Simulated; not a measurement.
TiSe₂:
Space group P-3m1 (No. 164); a = b = 3.482 Å, c = 5.864 Å, α = β = 90.00°, γ = 120.00°

```tsv
atom	site	symmetry	x	y	z
Ti	1a	-3m.	0.0000	0.0000	0.0000
Se	2d	3m.	0.3333	0.6667	0.2648
```

Relaxed at zero pressure with DFT-PBE+D3(BJ) with PAW potentials.

### Question
The volume is raised by 3 % and shape and atoms relax at that volume. What pressure results, and how do the axes share the change?

### Answer
-1.1 GPa; a 0.6 %, b 0.6 %, c 1.7 %; the energy rises by 2 meV/atom.

### Question
Give the new structure.

### Answer

Space group P-3m1 (No. 164); a = b = 3.504 Å, c = 5.966 Å, α = β = 90.00°, γ = 120.00°

| atom | site | symmetry | x | y | z |
|---|---|---|---|---|---|
| Ti | 1a | -3m. | 0.0000 | 0.0000 | 0.0000 |
| Se | 2d | 3m. | 0.3333 | 0.6667 | 0.2599 |

The phase is kept; no other phase was compared at this pressure.

The PBE+D3(BJ) relaxation kept the symmetry of its start. No spin polarisation was allowed.

Potentials: the later of the program's two PAW sets.
